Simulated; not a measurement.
SiSe₂ (SiS2 type, space group Ibam)

```
SiSe2
1.0
   -3.12043     4.99928     2.93889
    3.12043    -4.99928     2.93889
    3.12043     4.99928    -2.93889
Se Si
4 2
Direct
  0.87940   0.79707   0.67647
  0.37940   0.70293   0.08233
  0.62060   0.29707   0.91767
  0.12060   0.20293   0.32353
  0.75000   0.75000   0.00000
  0.25000   0.25000   0.00000
```

E(V) scan at fixed shape, V₀ the volume above. The atoms relax within the cell's symmetry.

All values below come from r2SCAN (plane waves to 500 eV, PAW, scalar-relativistic). k mesh 8×8×8 (Γ-centred), Fermi-Dirac smearing 0.05 eV. E stands for the smeared free energy. Stress and pressure are positive under compression. With the shape held, the modulus is that of even scaling; a crystal free to change shape is softer. SiSe2 was relaxed with its symmetry unable to fall. The relaxed volume of SiSe2 is well above the measured one; the method has no dispersion term. ΔE is measured from the relaxed starting cell.

```csv
V (Å³/atom),ΔE (meV/atom)
27.508,15.2
28.017,withheld
28.526,6.4
29.036,3.5
29.546,1.5
30.055,0.4
30.564,0.0
31.074,0.3
31.583,1.3
32.092,3.0
32.602,5.2
33.111,7.9
33.621,11.2
```

Problem. Fit a third-order Birch-Murnaghan form (E₀, V₀, B₀, B₀′ free) to the given rows and predict ΔE at V = 28.017.

Solution. Least squares on the 12 given rows: ΔE = E₀ + (9V₀B₀/16)·y²·[2 + (B₀′ − 4)y], y = (V₀/V)^(2/3) − 1, with V₀ = 30.571 Å³/atom, B₀ = 13.60 GPa (160.2 GPa = 1 eV/Å³; the term in eV is multiplied by 1000), B₀′ = 3.46, E₀ = -0.02 meV/atom; root-mean-square residual 0.02 meV/atom. At 28.017 the fit gives 10.3 meV/atom; the calculation gives 10.3 meV/atom, the same to the digits shown. For the pressure the fit gives 1.38 GPa against the computed 1.39 GPa.

(A scan under strain: stresses follow from slopes of the energy per volume, elastic moduli from its curvatures.)
